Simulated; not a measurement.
# fluorite-structured CmTe2

Computed with an electronic-structure code (plane waves, PAW, 420 eV cutoff): PBE+U (U_eff = 4 eV on Cm 5f), scalar-relativistic, collinear spin, 8×8×4 k-mesh, Gaussian smearing of 0.05 eV; PAW files: the program's generated set soft_2.

```cif
data_structure
_symmetry_space_group_name_H-M 'P 1'
_symmetry_Int_Tables_number 1
_cell_length_a 5.3154
_cell_length_b 5.3154
_cell_length_c 10.6309
_cell_angle_alpha 60.000
_cell_angle_beta 60.000
_cell_angle_gamma 60.000
_cell_volume 212.39
loop_
_atom_site_label
_atom_site_type_symbol
_atom_site_fract_x
_atom_site_fract_y
_atom_site_fract_z
_atom_site_occupancy
Cm1 Cm 0.00000 0.00000 0.00000 1
Te1 Te 0.25000 0.25000 0.12500 1
Te2 Te 0.75000 0.75000 0.37500 1
Cm2 Cm 0.00000 0.00000 0.50000 1
Te3 Te 0.25000 0.25000 0.62500 1
Te4 Te 0.75000 0.75000 0.87500 1
```

This is a trial structure made by placing the elements on a prototype's sites, so it needn't be the stable form.

Magnetic state: antiferromagnetic, site spin moments Cm 6.95, -6.95; Te -0.06, 0.06 μB.

Cell and atoms are those of this level's equilibrium.

Path: Γ–X–U | K–Γ–L–W–X, with Γ = (0.000, 0.000, 0.000), X = (0.500, 0.000, 1.000), U = (0.625, 0.250, 1.250), K = (0.375, 0.375, 1.500), L = (0.500, 0.500, 1.000), W = (0.500, 0.250, 1.500) in reciprocal vectors of the calculation's cell.

The run's cell is 2 times the crystal's primitive cell, to hold the magnetic order, so the bands are folded.

Question: Is it a metal or an insulator, and if it has a gap, where are the band edges on this path?

Answer: A metal: bands cross the Fermi level.

Bands as a text map, energy in eV from the Fermi level (dashes), each leg drawn with the same width, + spin up, o spin down, # both:
```
  3.71 |#######       # ##### #####      #########      
  3.43 |#   #  ####### ####  ####  ######     ##########
  3.14 |  ## ############  ##      ###########    ######
  2.86 |###   ###########  #############################
  2.57 |################################################
  2.29 |   ############## ###      #####################
  2.00 | ###          # ######   ###        ######      
  1.71 |## #         # # ##  ####   #      #      #     
  1.43 |    ##     ##                     #        ##   
  1.14 |      #####                  #####           ###
  0.86 |        ######               ## ##    ########  
  0.57 |      #       ###                 #  #          
  0.29 |###              # #####    #      ##           
  0.00 |---###-----------##---#-##----------######------
 -0.29 | ##  ######## # #  # #   ### ###################
 -0.57 |     #   ### #####  ##    ####   ####      ###  
 -0.86 |    #      ### #    ##    ###     ## #     ##   
 -1.14 | ###### ####  ### #  ## #### #  ##  # #####  #  
 -1.43 |###   ###################     ###### #  ## #####
 -1.71 |# #### #         ###   #    ####    #######    #
 -2.00 |   ##              #                # ####      
 -2.29 | ### #    ##### ### #      ###   #####   ####   
 -2.57 |####################################   #########
 -2.86 | #  ##################   ##########   #     ####
 -3.14 |######      ###   #########       ####    ##    
 -3.43 |   ##        ##   #       #        #######      
 -3.71 |     #           #         #        #           
 -4.00 |                #           #      # ####       
        Γ      X      UK       Γ       L       W       X
```

Formal charges Cm⁴⁺, Te²⁻ leave Cm⁴⁺ with an open 5f⁶ shell. The run still finds no gap: within 0.1 eV of the Fermi level the projected states are 83 % Te 5p, 12 % Cm 6d.

These numbers lack spin–orbit coupling. The run wasn't fully tested for a lower electronic state. Site moments are of spin, integrated over atomic spheres.

Timing: a run of the calculation behind this (6 atoms in its input, 3 SCF iterations) took 3.4 min of wall time on 2 threads of Arm Neoverse V1, with a peak memory of 2.6 GiB. Command: `dft run input.yaml --threads 2 --pin off --max-ram 3072MiB --backend cpu --events-out ev --progress --plain --runs-dir out`. The host was shared, and the program was a development build.
